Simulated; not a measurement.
In PBEsol in a plane-wave PAW code, BAs in the hexagonal phase (P6_222; B on 3d, As on 3c) relaxes to a = 3.429 Å, c = 7.403 Å. Against the elements it lies at 0.38 eV/atom, with no fitted shifts.

The Kohn–Sham gap is 0.31 eV (indirect). The valence maximum lies at Γ and the conduction minimum at M (3 equivalent valleys). HSE06 on the same cell gives 0.90 eV. Gap from PBEsol with spin–orbit coupling: 0.31 eV. The electron mass is 0.19, 0.32, 0.32 mₑ (principal values). The hole mass is 0.20, 0.41, 0.41 mₑ (principal values).

An equation-of-state fit gives a bulk modulus of 147 GPa. The relaxed-ion elastic constants in GPa are C11 = 335, C12 = 39.8, C13 = 65.6, C33 = 313, C44 = 169. The elastic constants imply a Debye temperature near 722 K. Perturbation theory gives ε∞ = 15.1 (xx = yy), 17.3 (zz). Letting the ions move raises it to ε0 = 15.4 (xx = yy), 17.3 (zz). Born charges are B -0.25, As +0.25 e. Without the LO–TO term the highest mode at Γ lies at 664 cm⁻¹.

The start of the workflow was typed in or built on a structure type; neither database checked (COD, Materials Project) lists it. It is not the phase usual at ambient conditions (space group No. 216). The cell was relaxed with PBEsol under the symmetry of its start; of distortions, only those at the zone centre were tested. Its formation energy is positive at this level, so the cell may be metastable or incomplete. The references are the lowest solids computed at this level, not always the standard phases. Scalar-relativistic: spin–orbit coupling is off unless named, which matters more the heavier the elements.

Potentials: the earlier of the program's two PAW sets. The files were generated under PBE; for other functionals the program regenerates the frozen cores, and for LDA and PBEsol the local potential too.
